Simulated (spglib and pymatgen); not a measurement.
Space group Fm-3m (No. 225); a = 5.5912 Å, b = 5.5912 Å, c = 5.5912 Å, α = 90.00°, β = 90.00°, γ = 90.00°

| atom | site | symmetry | x | y | z |
|---|---|---|---|---|---|
| Gd | 4a | m-3m | 0.0000 | 0.0000 | 0.0000 |
| S | 4b | m-3m | 0.5000 | 0.5000 | 0.5000 |

Q: Describe the stacking of atomic layers parallel to (001) and the surface mesh of an ideal cut.

A: Surface mesh 3.954 Å × 3.954 Å, angle 90.0°, area 15.63 Å². The stacking repeats (up to a lateral shift) every 2.796 Å. Layers (atoms within 0.1 Å grouped), per mesh:

```tsv
layer	height (Å)	atoms	gap to next (Å)
1	0.00	Gd S	2.80
```

The structure is the DFT-relaxed one (GGA, GGA+U or r2SCAN) of Materials Project entry mp-510402. Analysis: spglib and pymatgen, 0.01 Å.
